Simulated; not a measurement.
The slice is one period of a {110} plane through atoms; its size isn't given.

Calculation: PBEsol (plane waves to 420 eV, PAW, scalar-relativistic). Inside the PAW spheres the values are not all-electron values, and peaks at nuclei hang on which shells count as valence.

```
|@@@@##++--......................--++##@@|
|%%##**==::......................::==**##|
|++++==--....        ..        ....--==++|
|----::....                      ....::--|
|::::......                      ......::|
|::::::......                  ....::::::|
|----::::::....              ....::::::--|
|====----::::....          ....::::----==|
|========----::....      ....::----======|
|++++++====--::::..      ..::::--====++++|
|******++====--::..........::--====++****|
|%%%%##**++==--::::......::::--==++**##%%|
|@@@@%%**++====--::......::--====++**%%@@|
|@@@@%%##++====--::......::--====++##%%@@|
|@@@@%%**++====--::......::--====++**%%@@|
|%%%%##**++==--::::......::::--==++**##%%|
|******++====--::..........::--====++****|
|++++++====--::::..      ..::::--====++++|
|========----::....      ....::----======|
|====----::::....          ....::::----==|
|----::::::....              ....::::::--|
|::::::::....                  ......::::|
|::::......                      ......::|
|----::....                      ....::--|
|++++==--....        ..        ....--==++|
|%%##**==::......................::==**##|
|@@@@##++--......................--++##@@|
|@@@@%%++--......................--++%%@@|
```
Scale: ten equal steps from -1.94 (start of ' ') to 1.32 (end of '@'), in the order ' .:-=+*#%@'. Values: log₁₀ of the valence density in e/Å³. The map has 20 points along u (two characters each, u = 0 at the left) and 28 along v (v = 0 in the bottom row). The scale is logarithmic, as a density can span decades between atoms and voids.

```
|xxxx7766110000000000000000000000116677xx|
|xx77774400000000000000000000000000447777|
|7766441100000000000000000000000000114466|
|1100000000000000000000000000000000000000|
|0000000000000000000000000000000000000000|
|1122222211000000000000000000000011222222|
|8888776655221100000000000000112255667788|
|9999999988663311000000000011336688999999|
|9999999999886633110000001133668899999999|
|8888889999997755110000001155779999998888|
|6677778888999966220000002266999988887777|
|xx44667788999977330000003377999988776644|
|xxxx4466889999884411001144889999886644xx|
|xxxxxx668899998844110011448899998866xxxx|
|xxxx4466889999884411001144889999886644xx|
|xx44667788999977330000003377999988776644|
|6677778888999966220000002266999988887777|
|8888889999997755110000001155779999998888|
|9999999999886633110000001133668899999999|
|9999999988663311000000000011336688999999|
|8888776655221100000000000000112255667788|
|1122222211000000000000000000000011222222|
|0000000000000000000000000000000000000000|
|1100000000000000000000000000000000000000|
|7766441100000000000000000000000000114466|
|xx77774400000000000000000000000000447777|
|xxxx7766110000000000000000000000116677xx|
|xxxxxx772200000000000000000000002277xxxx|
```
Scale: ten equal steps from 0.01 (start of '0') to 0.80 (end of '9'), in the order '0123456789'. Values: electron localisation function (ELF). The map has 20 points along u (two characters each, u = 0 at the left) and 28 along v (v = 0 in the bottom row). Points within 0.5 Å of a nucleus are blanked (x), as the pseudised field means little there.

Problem. Which relaxed crystal do these maps come from?
A) HgS (rock salt, its high-pressure form)
B) AgBr (rock salt)
C) PbSe (rock salt)
D) NaI (rock salt)

Solution. D, NaI (rock salt). Atoms on the slice: I at (0.00, 0.50); Na at (0.00, 0.00)

All were relaxed with their symmetry unable to fall. HgS takes the rock-salt structure only under high pressure, but was relaxed here at zero pressure; its measured ambient cells have space group No. 152 or 216. Spin-orbit coupling is left out.
